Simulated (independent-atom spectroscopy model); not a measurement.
Calculated for a thin film: kinematic factor at the mean atomic weight, Rutherford cross section in the laboratory frame with L'Ecuyer screening, area = atoms × cross section. Energy loss, isotope splitting and nuclear resonances are left out, resolution is ideal, and atoms about as light as the ion give no peak. Conditions: 2 MeV ⁴He ions, scattering angle 170°.

**Question.** Every element of the compound shows at least one peak. Which elements are present, and in what ratio?

| energy (keV) | relative intensity |
| --- | --- |
| 1527 | 100.0 |
| 1592 | 44.0 |

In this model the signal per atom, relative to the largest, is 0.757 for the peak at 1527, 1.00 for the peak at 1592.

**Answer.** GaCo₃. Assignments: 1527 Co, 1592 Ga. Intensity over signal per atom gives Co 100.0/0.757 ≈ 130, Ga 44.0/1.00 ≈ 44, in the ratio 3 : 1.
